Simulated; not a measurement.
# Structure search for TmCl

Method: DFT PBE, scalar-relativistic, plane waves, PAW, and for the lanthanide a 4f-in-core norm-conserving potential. Settings: cutoff 690 eV, Γ-centred meshes spaced at most about 0.3 Å⁻¹, and about 0.25 Å⁻¹ or finer for metals (2π included), Gaussian smearing. No spin polarisation.

The zero of energy is the elements' standard structures at the same level (Cl₂ as a molecule); no fitted shifts are applied.

These are static total energies at zero pressure. The comparison covers the computed candidates alone.

Invented guesses were relaxed alike, and ends that match in structure were merged. ΔE counts from the first row. Coordination counts Cl atoms around Tm (those within 1.25 times the shortest such distance or 1.15 times the sum of covalent radii, 1.27 where that leaves under three). The ends were matched against large subsets of the Crystallography Open Database and the Materials Project, so a missing match doesn't prove that a structure is unreported.

| # | reached from | type and space group | atoms | Å³/atom | coordination | ΔE (meV/atom) | gap on mesh (eV) | in databases |
| --- | --- | --- | --- | --- | --- | --- | --- | --- |
| 1 | VP type (P6_3/mmc) | P6_3/mmc (No. 194) | 4 | 21.8 | Tm 6 | 0 | 0.00 | no match |
| 2 | random cell | P6/mmm (No. 191) | 2 | 30.0 | Tm 2 | 74 | 0.00 | no match |
| 3 | PbS type (Fm-3m) | rock salt, Fm-3m (No. 225) | 2 | 20.7 | Tm 6 | 364 | 0.00 | no match |
| 4 | AgI type (I-4m2), changed on relaxing | zinc blende, F-43m (No. 216) | 2 | 28.6 | Tm 4 | 434 | 0.00 | no match |
| 5 | ScCu type (Pm-3m) | caesium chloride, Pm-3m (No. 221) | 2 | 20.5 | Tm 8 | 449 | 0.00 | no match |

The lowest: Space group P6_3/mmc (No. 194), hexagonal, a = 3.388 Å, c = 8.772 Å. Tm has 6 Cl at 2.94 Å and 6 Tm at 3.39 Å; Cl is surrounded by 6 Tm at 2.94 Å and 6 Cl at 3.39 Å. Its energy over the elements is −1.22 eV/atom. A negative formation energy is needed for stability but isn't enough: competing phases decide. An observed structure of this formula, if there is one, may be missing.

```
Tm Cl
1.0
     3.38794    0.00000    0.00000
    -1.69397    2.93404    0.00000
     0.00000    0.00000    8.77232
Tm Cl
2 2
Direct
  0.00000 0.00000 0.00000
  0.00000 0.00000 0.50000
  0.33333 0.66667 0.25000
  0.66667 0.33333 0.75000
```

The second: Space group P6/mmm (No. 191), hexagonal, a = 3.668 Å, c = 5.148 Å. Around Tm lie 2 Cl at 2.57 Å; Cl is surrounded by 2 Tm at 2.57 Å. Counting Cl atoms around Tm, the first has Tm 6 and the second has Tm 2. Cells relaxed within their symmetry can be saddle points.

```
Tm Cl
1.0
     3.66767    0.00000    0.00000
    -1.83384    3.17630    0.00000
     0.00000    0.00000    5.14822
Tm Cl
1 1
Direct
  0.00000 0.00000 0.00000
  0.00000 0.00000 0.50000
```

Some types were kept out of the candidates beforehand, so the set may lack a known form.

The lanthanide is trivalent by construction, without f bands, f moments or other valences. The reference runs of the other elements, and any phases without the lanthanide, used 420 eV, which shifts energies against them by under 10 meV/atom. The lanthanide's reference is the lowest of its hcp, dhcp and fcc cells.
